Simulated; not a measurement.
Unnamed-code input file:

```yaml
crystal:
  lattice:
    - [3.5999935801, 0.0, 0.0]
    - [0.0, 3.5999935801, 0.0]
    - [0.0, 0.0, 7.8585018594]
  atoms:
    - { symbol: Zr, position: [0.5, 0.5, 0.2657811328] }
    - { symbol: Zr, position: [0.0, 0.0, 0.7348943223] }
    - { symbol: P, position: [0.5, 0.0, 0.9987935817] }
    - { symbol: P, position: [0.0, 0.5, 0.9987935817] }
    - { symbol: P, position: [0.0, 0.0, 0.3791223541] }
    - { symbol: S, position: [0.5, 0.5, 0.6226150174] }
basis:
  ecutwfc: 420
kpoints:
  mp_grid: { grid: [8, 8, 4] }
  band_path:
    path:
      - [[0.0, 0.0, 0.0], [0.0, 0.5, 0.0], [0.5, 0.5, 0.0], [0.0, 0.0, 0.0], [0.0, 0.0, 0.5], [0.0, 0.5, 0.5], [0.5, 0.5, 0.5], [0.0, 0.0, 0.5]]
      - [[0.0, 0.5, 0.0], [0.0, 0.5, 0.5]]
      - [[0.5, 0.5, 0.0], [0.5, 0.5, 0.5]]
    npoints: 4
hamiltonian:
  xc: hse06
scf:
  occupations: { method: gaussian, width: 0.1 }
output:
  forces: true
  stress: true
  eigenvalues: true
  populations: true
  dos: { projected: true, de: 0.02 }
  bader: false
  write_density: true
  write_potential: true
  elf: true
  volumetric_format: npy
```

Command:
```bash
dft run input.yaml --threads 2 --pin off --max-ram 5120MiB --backend cpu --events-out ev --progress --plain --runs-dir out
```

These are results of the unnamed code, DFT HSE06, scalar-relativistic, plane waves, PAW, not measurements.

Part of what the program printed, abridged:

```
Warning: output.stress: scf.convergence.dr2_threshold = 1e-7 eV (the SCF's general default) is looser than the 6e-10 eV advised for a printed stress (1e-10 eV for each atom of the cell: 6). ...
Warning: output.stress: scf.exx.energy_threshold = 1e-6 eV is looser than the 6e-8 eV advised for a stress under a hybrid functional (1e-8 eV for each atom of the cell: 6). ...
Pseudopotentials: kind: paw
Pseudopotential: Zr, paw, valence charge 12, recommended cutoff 420 eV (normal)
Pseudopotential: P, paw, valence charge 5, recommended cutoff 420 eV (normal)
Pseudopotential: S, paw, valence charge 6, recommended cutoff 420 eV (normal)
Functional definition: HSE06
Crystal: 6 atoms, lattice volume = 101.846 Å³
Basis set: ecut = 420 eV, 1971 PW (Γ), exchange–correlation on 50×50×108 points (8 copies of the dense FFT grid, shifted against one another)
Bands: 29, of which v1, the nominal top of the filled ones, is band 23 counted from 1 (22 counted from 0)
Symmetry: 8 space group operations
Space group: P4mm (ITA 99), of the structure as read, at distance tolerance 4.7e-5 Å
k-points: 45 of 256 (time reversal used)
Initial density: superposition of atomic densities (neutral atoms: chi_scale 0, normalization atom), corrected by the library's trained network
Initial wavefunctions: pseudopotential atomic-orbital guess
Functional: x = pbe(κ = 0.804, μ = 0.21951497), c = pbe(β = 0.06672455), warm-up for x = pbe(κ = 0.804, μ = 0.21951497) + 0.25 (exact − pbe) at short range (hse, ω = 0.20786987 Å⁻¹), c = pbe(β = 0.06672455); HSE06 as pw.x's `hse` composes it (authors' and Libxc's form: `xc: wpbeh`)
SCF iter   1: F=—  HF=-11543.558212 eV  |F-HF|=—  |Δ(HF+E_count)|=         —  Δρ=4.19e-3  dr2=2.47e-2  ethr=1.77e-3  ⟨swp⟩=6.4  Hψ=5661  notcnv=0
SCF iter   2: F=—  HF=-11543.561605 eV  |F-HF|=—  |Δ(HF+E_count)|=   3.39e-3  Δρ=2.37e-3  dr2=8.22e-3  ethr=5.48e-5  ⟨swp⟩=3.2  Hψ=2592  notcnv=0  defer=6
SCF iter   3: F=—  HF=-11543.563367 eV  |F-HF|=—  |Δ(HF+E_count)|=   1.76e-3  Δρ=3.59e-4  dr2=1.17e-4  ethr=2.28e-7  ⟨swp⟩=4.0  Hψ=6236  notcnv=0  defer=2
SCF iter   4: F=—  HF=-11543.563352 eV  |F-HF|=—  |Δ(HF+E_count)|=   1.43e-5  Δρ=9.32e-5  dr2=4.09e-5  ethr=2.28e-7  ⟨swp⟩=3.5  Hψ=2938  notcnv=0  defer=2
SCF iter   5: F=—  HF=-11543.563349 eV  |F-HF|=—  |Δ(HF+E_count)|=   3.12e-6  Δρ=3.22e-5  dr2=7.90e-6  ethr=9.09e-8  ⟨swp⟩=2.2  Hψ=2338  notcnv=0  defer=2
SCF iter   6: F=—  HF=-11543.563349 eV  |F-HF|=—  |Δ(HF+E_count)|=   4.80e-7  Δρ=1.13e-5  dr2=1.42e-7  ethr=1.75e-8  ⟨swp⟩=3.6  Hψ=2709  notcnv=0  defer=2
SCF iter   7: F=—  HF=-11543.563349 eV  |F-HF|=—  |Δ(HF+E_count)|=   2.41e-8  Δρ=2.55e-6  dr2=1.55e-8  ethr=3.16e-10  ⟨swp⟩=3.6  Hψ=2995  notcnv=0  defer=2
SCF iter   8: F=—  HF=-11543.563349 eV  |F-HF|=—  |Δ(HF+E_count)|=  6.37e-10  Δρ=7.79e-7  dr2=1.55e-9  ethr=3.43e-11  ⟨swp⟩=3.2  Hψ=2601  notcnv=0  defer=2
SCF iter   9: F=-11543.563349 eV  HF=-11543.563349 eV  |F-HF|=2.00e-11  |Δ(HF+E_count)|=  7.64e-11  Δρ=1.91e-7  dr2=5.73e-11  ethr=3.45e-12  ⟨swp⟩=3.5  Hψ=2809  notcnv=0  defer=2
SCF 1 converged in 9 iterations: F = -11543.563349 eV  dr2 = 5.73e-11
Initial density: handed on by an earlier stage of this run
Initial wavefunctions: those handed on with the density
Functional: x = pbe(κ = 0.804, μ = 0.21951497) + 0.25 (exact − pbe) at short range (hse, ω = 0.20786987 Å⁻¹), c = pbe(β = 0.06672455); HSE06 as pw.x's `hse` composes it (authors' and Libxc's form: `xc: wpbeh`)
Exchange kernel: α = 0.2500, screened, ω = 0.2079 Å⁻¹, Wigner–Seitz truncation, v(0) = 1046.9276 eV·Å³, q-mesh 8×8×4, nearest image of the exchange supercell L = 28.80 Å, pair-density grid 18×18×36, without the augmentation charges, whose exchange is taken in its separable form by FFT convolution over the k-point mesh (sized by the pseudopotential files, 25×25×54 at the most), smooth part of the exact exchange by density-matrix convolution
Frozen-core exchange: fock
SCF iter   1: F=—  HF=-11550.437340 eV  |F-HF|=—  |Δ(HF+E_count)|=         —  Δρ=8.44e-3  dr2=1.74e-1  ethr=2.38e-4  ⟨swp⟩=4.4  Hψ=6125  notcnv=0
SCF iter   2: F=—  HF=-11550.397707 eV  |F-HF|=—  |Δ(HF+E_count)|=   3.96e-2  Δρ=4.20e-3  dr2=5.22e-2  ethr=2.31e-4  ⟨swp⟩=3.0  Hψ=2902  notcnv=0
SCF iter   3: F=—  HF=-11550.386248 eV  |F-HF|=—  |Δ(HF+E_count)|=   1.15e-2  Δρ=1.05e-3  dr2=3.57e-3  ethr=5.29e-5  ⟨swp⟩=3.7  Hψ=3438  notcnv=0
SCF iter   4: F=—  HF=-11550.405895 eV  |F-HF|=—  |Δ(HF+E_count)|=   1.96e-2  Δρ=1.29e-3  dr2=3.64e-3  ethr=2.12e-6  ⟨swp⟩=4.8  Hψ=3867  notcnv=0
SCF iter   5: F=—  HF=-11550.404800 eV  |F-HF|=—  |Δ(HF+E_count)|=   1.09e-3  Δρ=1.21e-4  dr2=1.04e-4  ethr=2.12e-6  ⟨swp⟩=4.0  Hψ=3359  notcnv=0
SCF iter   6: F=—  HF=-11550.405560 eV  |F-HF|=—  |Δ(HF+E_count)|=   7.60e-4  Δρ=2.65e-4  dr2=1.44e-4  ethr=2.42e-8  ⟨swp⟩=5.1  Hψ=4865  notcnv=0
SCF iter   7: F=-11550.405516 eV  HF=-11550.405519 eV  |F-HF|=3.15e-6  |Δ(HF+E_count)|=   4.05e-5  Δρ=2.92e-5  dr2=6.28e-6  ethr=2.42e-8  ⟨swp⟩=4.0  Hψ=3779  notcnv=0
SCF 2 stopped early in 7 iterations: F = -11550.405516 eV  dr2 = 6.28e-6
  Residual-converged pass: ⟨swp⟩=3.8  Hψ=3444  notcnv=0  max |occ|·‖R‖ = 6.6e-6 eV (tolerance 6.7e-6 eV) dr2=6.29e-6  dr2_onsite=9.39e-8  max |Δocc| = 1.2e-8
hybrid outer 1: dexx = +2.335e-2 eV, tail = 3.58e-5 eV
Exchange kernel: α = 0.2500, screened, ω = 0.2079 Å⁻¹, Wigner–Seitz truncation, v(0) = 1046.9276 eV·Å³, q-mesh 8×8×4, nearest image of the exchange supercell L = 28.80 Å, pair-density grid 18×18×36, without the augmentation charges, whose exchange is taken in its separable form by FFT convolution over the k-point mesh (sized by the pseudopotential files, 25×25×54 at the most), smooth part of the exact exchange by density-matrix convolution
Frozen-core exchange: fock
SCF iter   1: F=—  HF=-11550.405513 eV  |F-HF|=—  |Δ(HF+E_count)|=         —  Δρ=5.73e-5  dr2=7.53e-6  ethr=3.98e-7  ⟨swp⟩=5.4  Hψ=3489  notcnv=0
SCF iter   2: F=—  HF=-11550.405512 eV  |F-HF|=—  |Δ(HF+E_count)|=   1.60e-6  Δρ=1.72e-5  dr2=7.61e-7  ethr=1.52e-8  ⟨swp⟩=3.0  Hψ=2699  notcnv=0
SCF iter   3: F=—  HF=-11550.405514 eV  |F-HF|=—  |Δ(HF+E_count)|=   1.95e-6  Δρ=1.13e-5  dr2=1.97e-7  ethr=9.45e-10  ⟨swp⟩=4.4  Hψ=3566  notcnv=0  defer=3
SCF iter   4: F=—  HF=-11550.405513 eV  |F-HF|=—  |Δ(HF+E_count)|=   5.36e-8  Δρ=2.56e-6  dr2=2.76e-8  ethr=3.68e-10  ⟨swp⟩=3.0  Hψ=2728  notcnv=0
SCF iter   5: F=—  HF=-11550.405514 eV  |F-HF|=—  |Δ(HF+E_count)|=   1.12e-7  Δρ=2.21e-6  dr2=1.32e-8  ethr=3.11e-11  ⟨swp⟩=5.0  Hψ=4187  notcnv=0  defer=7
SCF iter   6: F=—  HF=-11550.405514 eV  |F-HF|=—  |Δ(HF+E_count)|=   2.84e-9  Δρ=4.63e-7  dr2=2.03e-9  ethr=2.80e-11  ⟨swp⟩=3.0  Hψ=2491  notcnv=0
SCF iter   7: F=—  HF=-11550.405514 eV  |F-HF|=—  |Δ(HF+E_count)|=   7.70e-9  Δρ=5.72e-7  dr2=7.35e-10  ethr=1.95e-12  ⟨swp⟩=5.1  Hψ=3560  notcnv=0  defer=8
SCF iter   8: F=-11550.405514 eV  HF=-11550.405514 eV  |F-HF|=7.28e-12  |Δ(HF+E_count)|=  1.91e-10  Δρ=7.55e-8  dr2=9.59e-11  ethr=1.48e-12  ⟨swp⟩=3.0  Hψ=2683  notcnv=0
SCF 3 converged in 8 iterations: F = -11550.405514 eV  dr2 = 9.59e-11
  Residual-converged pass: ⟨swp⟩=3.0  Hψ=3081  notcnv=0  max |occ|·‖R‖ = 2.6e-7 eV (tolerance 2.7e-7 eV) dr2=9.66e-11  dr2_onsite=2.38e-13  max |Δocc| = 1.2e-12
hybrid outer 2: dexx = +2.977e-6 eV, tail = 6.76e-9 eV, Δε = 1.94e-3 eV (about 2.74e-5 eV left of the loop's levels), ΔF = 6.70e-3 eV/Å (tail 4.11e-4)
hybrid SCF converged: 2 outer / 15 inner (+9 warm-up), last move |dexx| = 2.98e-6 eV, tail = 6.76e-9 eV
Stability not checked: this state was not tested for a lower state beside it, because the functional holds exact exchange (a hybrid, or Hartree-Fock), whose exchange loop this test does not read (fock_operator; see scf.lower_state_search)
Free energy (F): -11550.405514 eV
Frozen-core exchange: fock
Harris-Foulkes:  -11550.405514 eV  (|F-HF|=7.28e-12)
Internal energy: -11550.398751 eV  (E = F + TS)
E sigma→0 (E₀):  -11550.402133 eV
Entropy (-TS):   -0.006762 eV (-1.127 meV/atom)
Fermi energy:    12.961343 eV
--- Per-component energies (eV) ---
  E_band       = -187.991110
  E_kinetic    = 986.332602
  E_local      = -1506.755867  (includes V_loc(G=0)·N_el)
  E_nonlocal   = 282.552240
  E_hartree    = 478.686161
  E_xc         = -492.126800
  E_vxc        = -528.063235  (∫ρ·V_xc dr)
  E_exx        = -98.615757  (= α·E_x^exact, valence–valence)
  E_paw        = -8239.709705  (= ΣΔE_a)
  E_vpaw       = -182.197914  (= ΣTr[D̂ρ^β])
  E_aug_tail   = 0.000056  (compensation charges beyond the density's cutoff)
  E_ewald      = -2959.653178
  E_core_change = -1.108503  (= ΣΔE_core)
  E_smearing   = -0.006762  (= −TS)
--- Forces (eV/Å), atoms counted from 1 ---
  atom   1  Zr     0.00000000     0.00000000    -0.02975161
  atom   2  Zr     0.00000000     0.00000000     0.07542598
  atom   3  P      0.00000000     0.00000000    -0.06982247
  atom   4  P      0.00000000     0.00000000    -0.06982247
  atom   5  P      0.00000000     0.00000000     0.06093377
  atom   6  S      0.00000000     0.00000000     0.03302701
--- Stress (GPa, compression-positive) ---
       -2.004589       0.000000       0.000000
        0.000000      -2.004589       0.000000
        0.000000       0.000000      -3.208512
  P = ⅓ Tr σ = -2.4059 GPa (-24.059 kbar)
--- Band table (eV; the first three rows and the last of 45) ---
  k-point 0: bands = ["-40.7844", "-40.1515", "-17.4556", "-17.3840", "-17.3840", "-16.9683", "-16.6986", "-16.6986", "-3.8655", "-2.5975", "0.7735", "5.3216", "6.3196", "6.9683", "7.2739", "7.2739", "8.8324", "8.8324", "9.6024", "11.9936", "12.0512", "12.1308", "12.1308", "13.0248", "14.1068", "14.1068", "14.2498", "14.8525", "16.4187"]
  k-point 1: bands = ["-40.7844", "-40.1515", "-17.4540", "-17.3840", "-17.3840", "-16.9701", "-16.6986", "-16.6986", "-3.7668", "-2.7571", "0.8739", "5.3268", "5.7731", "7.2901", "7.2901", "7.7815", "8.7945", "8.7945", "9.5099", "11.3670", "12.1333", "12.1333", "12.3083", "13.4253", "14.2536", "14.2536", "14.2731", "14.8206", "15.9916"]
  k-point 2: bands = ["-40.7844", "-40.1515", "-17.4525", "-17.3840", "-17.3840", "-16.9719", "-16.6986", "-16.6986", "-3.6297", "-2.9515", "0.9728", "5.3321", "5.4754", "7.3069", "7.3069", "8.5161", "8.7564", "8.7564", "9.4272", "10.6037", "12.1362", "12.1362", "12.5919", "14.2757", "14.2992", "14.4193", "14.4193", "14.7859", "14.9234"]
  k-point 44: bands = ["-40.7562", "-40.1235", "-17.5883", "-17.5883", "-17.3802", "-16.9051", "-16.9051", "-16.9001", "-2.3251", "0.7611", "0.7611", "1.8182", "4.2006", "4.3374", "6.2610", "6.2610", "8.2683", "8.5687", "8.5687", "9.7353", "9.7353", "10.1204", "14.4818", "14.8437", "16.1148", "16.1470", "16.1470", "16.8309", "17.0415"]
--- Löwdin populations: 6 sites ---
  site symbol q [e]
     0     Zr     11.4646
     1     Zr     11.3708
     2      P      5.0540
     3      P      5.0540
     4      P      5.4024
     5      S      6.2995
  spilling = 0.007883 (of n_electrons = 45.000000)
```

The run converged.

The run took 18 min on 2 threads of Intel(R) Xeon(R) 6975P-C (Granite Rapids), on a shared host, peak memory 3.8 GiB.